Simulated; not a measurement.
The relaxed structure here is a generated cell of ZnSnN2: the first start was made by placing the elements on the sites of a structure type, and the end was not matched to a known phase here, so it may be hypothetical.

A relaxed structure of ZnSnN2. Calculation: PBEsol (plane waves to 420 eV, PAW, scalar-relativistic).

```xyz
4
Lattice="3.6293 0.0000 0.0000 -1.8146 3.1430 0.0000 0.0000 0.0000 4.4799" Properties=species:S:1:pos:R:3 pbc="T T T"
Zn     0.0000     2.0953     0.0000
Sn     0.0000     0.0000     2.2400
N      0.0000     2.0953     2.2400
N      0.0000     0.0000     0.0000
```

Question: Determine the symmetry and give the standard cell with its independent sites.

Answer: Space group P-6m2 (No. 187); a = 3.629 Å, b = 3.629 Å, c = 4.480 Å, α = 90.00°, β = 90.00°, γ = 120.00°

```csv
atom,site,symmetry,x,y,z
Zn,1c,-6m2,0.3333,0.6667,0.0000
Sn,1b,-6m2,0.0000,0.0000,0.5000
N,1d,-6m2,0.3333,0.6667,0.5000
N,1a,-6m2,0.0000,0.0000,0.0000
```

Question: Give the shortest distances between elements (the closest pairs, up to four, under 3.6 Å).

Answer: N–Zn 2.10 Å; N–Sn 2.10 Å; N–N 3.07 Å; Sn–Zn 3.07 Å.

| Item | Value |
|---|---|
| Volume per atom | 12.78 Å³ |
| Band gap | zero (metallic) |
| Density of states at the Fermi level | about 0.10 states/eV/atom (0.05 eV Fermi–Dirac broadening, 15×15×11 k-mesh) |

No spin polarisation in the result.

It was reached from a disturbed copy of a P4/mmm (No. 123) cell (AFLOW prototype ABC2_tP4_123_d_a_f (as in CaCuO2)), against which it lies -0.83 eV/atom.
